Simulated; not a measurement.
# Notes on a calculation: PaRh2, relaxed from a MoPt2-type start to space group I4/mmm (read at 0.02 Å)

Method: PBEsol, scalar-relativistic; collinear spin; PAW, 420 eV, 12×12×12 k-mesh, Gaussian smearing of 0.05 eV; PAW files: the program's generated set soft_2.

The structure was built from a prototype; whether the compound forms in it isn't claimed.

The first cell:

```
CELL_PARAMETERS angstrom
-1.51186 2.15305 4.53556
1.51186 -2.15305 4.53556
1.51186 2.15305 -4.53556
ATOMIC_POSITIONS crystal
Pa 0.00000 0.00000 0.00000
Rh 0.64667 0.64667 0.00000
Rh 0.35333 0.35333 0.00000
```

Starting moments (μB, in the order of the atoms): 2.0, 0.0, 0.0.

The first steps of the search for zero pressure:

```csv
run,level,k-mesh,kind,V (Å³/atom),P (GPa),gap on the mesh (eV)
1,PBEsol,8×8×8,fixed cell,19.68,-14.5,metal
2,PBEsol,8×8×8,"shape and atoms relaxed, volume fixed",19.68,-15.3,metal
```

**Question.** At which volume does PBEsol reach zero pressure?

**Answer.** 17.53 Å³/atom, about 10.9 % under the start.

The steps that followed:

```csv
run,level,k-mesh,kind,V (Å³/atom),P (GPa),E − E(final) (meV/atom),gap on the mesh (eV)
3,PBEsol,8×8×8,"shape and atoms relaxed, volume fixed",18.70,-10.3,–,metal
4,PBEsol,8×8×8,"shape and atoms relaxed, volume fixed",17.77,-2.4,–,metal
5,PBEsol,8×8×8,"shape and atoms relaxed, volume fixed",17.53,0.1,–,metal
6,PBEsol,12×12×12,"shape and atoms relaxed, volume fixed",17.53,0.1,0.0,metal
7,PBEsol,12×12×12,"shape and atoms relaxed, volume fixed",17.60,-0.7,0.1,metal
8,PBEsol,12×12×12,"shape and atoms relaxed, volume fixed",17.53,0.0,0.0,metal
```

The cell is relaxed to zero pressure at this level.

The final structure (symmetry read at 0.01 Å). Symmetry: I4/mmm, No. 139, tetragonal system. The conventional cell has a = 3.510 Å, b = 3.510 Å, c = 8.540 Å, α = 90.00°, β = 90.00°, γ = 90.00°. Around Pa (site symmetry 4/mmm) lie 10 Rh at 2.84 to 2.88 Å. Rh (site symmetry 4mm) has 5 Rh at 2.77 to 2.90 Å and 5 Pa at 2.84 to 2.88 Å as nearest neighbours. (Shells end 15 % past the nearest neighbour.)

- At the final geometry the gap, band path included, is zero (metallic) and no site carries a moment.
- Against the elements' standard states, run alike and uncorrected, the formation energy is -0.61 eV/atom.
- The runs in the table took roughly 16 core-minutes.

**Reading the result.**

The calculation's cell holds 47 valence electrons, an odd number. Without magnetic order each band takes two, so one stays part-filled and the crystal must be a metal. (Only strong correlation, outside this picture, could make a Mott insulator of it.)

Spin–orbit coupling, which matters for such heavy elements, is left out. The run wasn't fully tested for a lower electronic state. The starting moments died out; a magnetic state reached from other starts isn't excluded.
